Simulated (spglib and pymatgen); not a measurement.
```yaml
crystal:
  lattice:
    - [4.68608, 0.00000, 0.00000]
    - [0.00000, 4.68608, 0.00000]
    - [0.00000, 0.00000, 4.68608]
  atoms:
    - { symbol: Si, position: [0.15810, 0.34190, 0.65810] }
    - { symbol: Si, position: [0.34190, 0.65810, 0.15810] }
    - { symbol: Si, position: [0.65810, 0.15810, 0.34190] }
    - { symbol: Si, position: [0.84190, 0.84190, 0.84190] }
    - { symbol: Rh, position: [0.84671, 0.65329, 0.34671] }
    - { symbol: Rh, position: [0.65329, 0.34671, 0.84671] }
    - { symbol: Rh, position: [0.34671, 0.84671, 0.65329] }
    - { symbol: Rh, position: [0.15329, 0.15329, 0.15329] }
```

### Question
Convert this structure to an XYZ file.

### Answer

```xyz
8
Lattice="4.6861 0.0000 0.0000 0.0000 4.6861 0.0000 0.0000 0.0000 4.6861" Properties=species:S:1:pos:R:3 pbc="T T T"
Si     0.7409     1.6022     3.0839
Si     1.6022     3.0839     0.7409
Si     3.0839     0.7409     1.6022
Si     3.9452     3.9452     3.9452
Rh     3.9678     3.0614     1.6247
Rh     3.0614     1.6247     3.9678
Rh     1.6247     3.9678     3.0614
Rh     0.7183     0.7183     0.7183
```

Coordinates from mp-1483 of the Materials Project (computed, not measured). Analysis: spglib and pymatgen, 0.01 Å.
